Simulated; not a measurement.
SiO$_{2}$ (rutile, P4_2/mnm) under volume change, PBE (plane waves, PAW), shape and atoms relaxed at each volume.

```
V (Å³/atom)  E − E(relaxed) (meV/atom)  P (GPa)  gap on the k-mesh (eV)
-----------  -------------------------  -------  ----------------------
7.322                             64.6    31.41                    6.56
7.563                             26.9    19.01                    6.00
7.805                              6.3     8.62                    5.50
8.046                              0.0     0.02                    5.04
8.287                              5.4    -6.95                    4.64
8.529                             20.2   -12.40                    4.30
8.770                             42.0   -16.41                    4.03
```

Question: What does a third-order Birch–Murnaghan fit give for V₀, B₀ and B′?

Answer: V₀ = 8.05 Å³/atom, B₀ = 251 GPa, B′ = 6.0.

Question: How does the gap respond to pressure near equilibrium?

Answer: It widens under compression. From the points on either side of equilibrium, dE_g/dP ≈ (5.50 − 4.64) eV / (8.62 + 6.95) GPa ≈ 55 meV/GPa (for the gap sampled on this mesh).

This is a known high-pressure phase of the composition, computed here at zero pressure and temperature. The cell was relaxed with PBE under the symmetry of its start; phonons on a q-mesh show no instability.

Potentials: the later of the program's two PAW sets.
